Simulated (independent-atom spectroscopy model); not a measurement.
Calculated thin-foil intensities (RBEB ionisation, xraylib yields and rates) for an ideal detector. Only a fixed set of main lines is modelled (Kα, Kβ; from Sc Lℓ, Lη, Lα, Lβ1-4,6,15, Lγ1-3; from Gd Mα and Mβ, which are rough), and Siegbahn partners within 80 eV are merged at their weighted mean. Lines under 0.5 % are left out. Conditions: 80 keV beam, spectrum up to 20 keV.

**Question.** Which composition gives this spectrum?

| energy (keV) | relative intensity |
| --- | --- |
| 2.622 | 100.0 |
| 2.816 | 8.1 |
| 3.335 | 3.5 |
| 3.606 | 1.2 |
| 3.768 | 91.5 |
| 4.029 | 41.0 |
| 4.101 | 16.7 |
| 4.173 | 0.73 |
| 4.302 | 12.2 |
| 4.453 | 3.6 |
| 4.572 | 5.6 |
| 4.829 | 3.5 |
| 4.929 | 1.1 |
| 5.031 | 90.6 |
| 5.489 | 39.5 |
| 5.497 | 5.9 |
| 5.593 | 9.0 |
| 5.660 | 0.82 |
| 5.851 | 14.8 |
| 6.327 | 6.6 |
| 6.610 | 3.5 |

In this model the signal per atom, relative to the largest, is 1.00 for the peak at 2.622, 0.915 for the peak at 3.768, 0.906 for the peak at 5.031.

A. PrTeCl
B. Pr₂Te₂Cl
C. Pr₂TeCl
D. Pr₂Te₃Cl

**Answer.** A. Assignments: 2.622 Cl Kα1,2, 2.816 Cl Kβ1,3, 3.335 Te Lℓ, 3.606 Te Lη, 3.768 Te Lα1,2, 4.029 Te Lβ1, 4.101 Te Lβ3,4, 4.173 Te Lβ6, 4.302 Te Lβ2,15, 4.453 Pr Lℓ, 4.572 Te Lγ1, 4.829 Te Lγ2,3, 4.929 Pr Lη, 5.031 Pr Lα1,2, 5.489 Pr Lβ1, 5.497 Pr Lβ4, 5.593 Pr Lβ3, 5.660 Pr Lβ6, 5.851 Pr Lβ2,15, 6.327 Pr Lγ1, 6.610 Pr Lγ2,3. Intensity over signal per atom gives Cl 100.0/1.00 ≈ 100, Te 91.5/0.915 ≈ 100, Pr 90.6/0.906 ≈ 100, in the ratio 1 : 1 : 1.
